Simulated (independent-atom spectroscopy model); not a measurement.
## Gd₂Br₃: calculated X-ray and electron spectroscopy data

Density 6.002 g/cm³ (from a cell in the Crystallography Open Database); formula mass 554 g/mol; mass fractions Gd 56.7 %, Br 43.3 %.

**Electron-excited X-ray lines.** Simulated for a thin foil from relativistic binary-encounter-Bethe cross sections with tabulated yields, Coster-Kronig feeding and branching; no absorption or detector response. Only a fixed set of main lines is modelled (Kα, Kβ; from Sc Lℓ, Lη, Lα, Lβ1-4,6,15, Lγ1-3; from Gd Mα and Mβ, which are rough), and Siegbahn partners within 80 eV are merged at their weighted mean. Lines under 0.5 % are left out.

Conditions: 60 keV beam, spectrum up to 20 keV.

```
energy (keV)  assignment  relative intensity
       1.185    Gd Mα1,2                35.9
       1.217       Gd Mβ                14.3
       1.293       Br Lℓ                 4.3
       1.339       Br Lη                 1.6
       1.481    Br Lα1,2               100.0
       1.523      Br Lβ6                0.50
       1.526      Br Lβ1                42.9
       1.598    Br Lβ3,4                 5.8
       5.362       Gd Lℓ                 2.0
       6.050       Gd Lη                0.58
       6.054    Gd Lα1,2                48.8
       6.687      Gd Lβ4                 4.1
       6.713      Gd Lβ1                21.4
       6.832      Gd Lβ3                 5.8
       7.102   Gd Lβ2,15                 8.3
       7.790      Gd Lγ1                 3.8
       8.098    Gd Lγ2,3                 2.4
      11.908    Br Kα1,2                46.6
      13.290    Br Kβ1,3                 7.1
      13.469      Br Kβ2                0.54
```

**Electron mean free paths.** Computed with TPP-2M (inelastic) and free-atom Dirac partial waves (elastic, transport); the effective attenuation length for overlayers is L = λ(1 − 0.738 ω) with albedo ω = λ/(λ + λ_tr). The TPP-2M gap parameter is set to 0, which shortens the paths if the solid is an insulator. Both formulas are extrapolated above 2 keV.

TPP-2M valence count per formula unit: 39; free-electron plasmon energy 18.7 eV.

```
energy (eV)  inelastic λ (nm)  elastic (nm)  transport (nm)  albedo  attenuation length (nm)
        200             0.682         0.548            2.00   0.255                    0.553
       1000              2.01          1.22            6.06   0.249                     1.64
       1200              2.31          1.34            7.49   0.235                     1.91
       1400              2.60          1.46            8.96   0.225                     2.17
       1730              3.07          1.64            11.6   0.209                     2.60
       2000              3.44          1.77            13.9   0.198                     2.94
       8060              10.8          4.05            99.1   0.099                     10.0
      10000              13.0          4.63             136   0.087                     12.2
```

**X-ray fluorescence.** Calculated with the Sherman equation for a thick sample under monochromatic light: primary fluorescence only, ideal detector. Only a fixed set of main lines is modelled (Kα, Kβ; from Sc Lℓ, Lη, Lα, Lβ1-4,6,15, Lγ1-3; from Gd Mα and Mβ, which are rough), and Siegbahn partners within 80 eV are merged at their weighted mean. Lines under 1 keV or 0.3 % are left out.

Conditions: 8.048 keV photons, incidence 45°, take-off 45° from the surface.

```
energy (keV)  assignment  relative intensity  depth (μm)
       1.185    Gd Mα1,2                 1.1        0.60
       1.217       Gd Mβ                0.31        0.39
       1.481    Br Lα1,2                0.35        0.33
       5.362       Gd Lℓ                 3.6         2.1
       6.050       Gd Lη                 1.5         2.5
       6.054    Gd Lα1,2               100.0         2.5
       6.713      Gd Lβ1                61.6         2.8
       6.867      Gd Lβ6                 1.1         2.8
       7.102   Gd Lβ2,15                20.0         2.9
       7.790      Gd Lγ1                 9.4         2.4
```

The depth is the 1/e sampling depth of each line in this geometry.

**Photoelectron survey.** Peak areas are calculated for a homogeneous solid (computed cross sections, dipole angular factors, TPP-2M paths, tabulated binding energies of the elements, no chemical shifts). The TPP-2M gap parameter is set to 0, which shortens the paths if the solid is an insulator. At this photon energy non-dipole terms are ignored and TPP-2M is extrapolated. Listed are full shells bound by more than 14 eV, with kinetic energy above 150 eV and area above 1 % of the strongest (a doublet is listed only if both partners pass the cuts on binding and kinetic energy, and then whole if its stronger partner passes 1 %); Auger lines and the 2s levels of N, O and F are left out, and shallow levels are bands in real solids.

Conditions: photon energy 2984.3 eV, 54.7° between source and analyser.

```csv
binding energy (eV),assignment,relative intensity
20.0,Gd 5p,5.2
27.0,Br 4s,1.6
36.0,Gd 5s,1.9
69.0,Br 3d5/2,4.8
70.0,Br 3d3/2,3.3
142.6,Gd 4d,39.2
182.0,Br 3p3/2,19.5
189.0,Br 3p1/2,10.4
257.0,Br 3s,12.9
271.0,Gd 4p3/2,22.1
286.0,Gd 4p1/2,11.3
378.6,Gd 4s,9.3
1189.6,Gd 3d5/2,100.0
1221.9,Gd 3d3/2,70.2
1544.0,Gd 3p3/2,59.7
1550.0,Br 2p3/2,97.5
1596.0,Br 2p1/2,50.5
1688.0,Gd 3p1/2,27.1
1782.0,Br 2s,38.3
1881.0,Gd 3s,17.0
```
